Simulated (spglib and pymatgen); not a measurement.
**ZrSiTe in P4/nmm**

Space group P4/nmm, origin choice 1 (No. 129); a = b = 3.6912 Å, c = 10.1454 Å, α = β = γ = 90.00°

```json
[
 {"atom": "Zr", "site": "2c", "symmetry": "4mm", "x": "0.0000", "y": "0.5000", "z": "0.2899"},
 {"atom": "Si", "site": "2b", "symmetry": "-4m2", "x": "0.5000", "y": "0.5000", "z": "0.5000"},
 {"atom": "Te", "site": "2c", "symmetry": "4mm", "x": "0.5000", "y": "0.0000", "z": "0.1556"}
]
```

**Question.** Do the factor-group analysis of the Γ-point phonons.

**Answer.** Point group 4/mmm, 6 atoms in the primitive cell, 18 modes. Γ = 2A1g + B1g + 3Eg + 3A2u + 3Eu. Acoustic: A2u + Eu. IR active: 2A2u + 2Eu. Raman active: 2A1g + B1g + 3Eg. Silent: none. (Labels as in phonopy's character tables, standard setting.)

Structure: Materials Project mp-19917, relaxed with DFT. (spglib and pymatgen; tolerance 0.01 Å.)
